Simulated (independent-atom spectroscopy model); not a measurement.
YAgS₂: X-ray fluorescence

Material: YAgS₂, density 4.577 g/cm³ (from a DFT-relaxed cell). Calculated with the Sherman equation for a thick sample under monochromatic light: primary fluorescence only, ideal detector. Only a fixed set of main lines is modelled (Kα, Kβ; from Sc Lℓ, Lη, Lα, Lβ1-4,6,15, Lγ1-3; from Gd Mα and Mβ, which are rough), and Siegbahn partners within 80 eV are merged at their weighted mean. Lines under 1 keV or 0.3 % are left out.

Input settings:

```yaml
task: "xrf"
elements: ["Y", "Ag", "S"]
counts: [1, 1, 2]
density: 4.577   # g/cm^3
photon_energy: 22.163   # keV
incidence_angle: 60   # deg
take_off_angle: 40   # deg
```

Conditions: 22.163 keV photons, incidence 60°, take-off 40° from the surface.

```tsv
energy (keV)	assignment	relative intensity	depth (μm)
14.933	Y Kα1,2	100.0	30
16.734	Y Kβ1,3	19.2	36
17.013	Y Kβ2	2.7	37
```

The depth is the 1/e sampling depth of each line in this geometry.

No peak is listed for Ag, S: its lines are not excited, lie outside the range or fall under the cut.
